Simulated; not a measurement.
CaTiO3: computed property card

CaTiO3:
```cif
data_CaO3Ti
_chemical_formula_sum 'Ca1 Ti1 O3'
_space_group_name_H-M_alt 'Pm-3m'
_space_group_IT_number 221
_space_group_name_Hall '-P 4 2 3'
_cell_length_a 3.84240
_cell_length_b 3.84240
_cell_length_c 3.84240
_cell_angle_alpha 90.000
_cell_angle_beta 90.000
_cell_angle_gamma 90.000
loop_
_atom_site_label
_atom_site_type_symbol
_atom_site_symmetry_multiplicity
_atom_site_Wyckoff_symbol
_atom_site_fract_x
_atom_site_fract_y
_atom_site_fract_z
_atom_site_occupancy
Ca1 Ca 1 a 0.00000 0.00000 0.00000 1
Ti1 Ti 1 b 0.50000 0.50000 0.50000 1
O1 O 3 c 0.00000 0.50000 0.50000 1
```

Space group Pm-3m (No. 221), cubic perovskite; conventional cell a = b = c = 3.8424 Å, α = β = γ = 90.00°.

Method: HSE06 (plane waves, PAW). Geometry: relaxed at this level of theory. Other levels are named where they apply.

### Cell and energy

| Quantity | Result |
|---|---|
| Volume per atom | 11.35 Å³ |
| Density | 3.98 g/cm³ |

### Electronic structure

| Item | Value |
|---|---|
| Band gap | 3.42 eV (indirect) |
| Valence-band maximum | at R |
| Conduction-band minimum | at Γ |
| Smallest direct gap on the standard path | 3.93 eV |

### Mechanics

| Quantity | Result |
|---|---|
| Bulk modulus (Birch–Murnaghan fit) | 199 GPa |
| Pressure derivative B′ | 4.2 |

### Charges

| Item | Result |
|---|---|
| Bader charges | Ca +1.66, Ti +2.43, O -1.36 e |

A made-up cell: these elements were put on the sites of a structure type; the Crystallography Open Database files this formula in space group No. 221, but the cells were not matched. Whether it is the stable phase at ambient conditions was not checked. The cell was relaxed with HSE06 under the symmetry of its start; its stability against distortions is not shown here. The run is not spin-polarised. The hybrid was solved on a coarse mesh, the path and, where they were found, the r²SCAN edge points; its band edges are the extreme levels among these.

Potentials: the later of the program's two PAW sets.
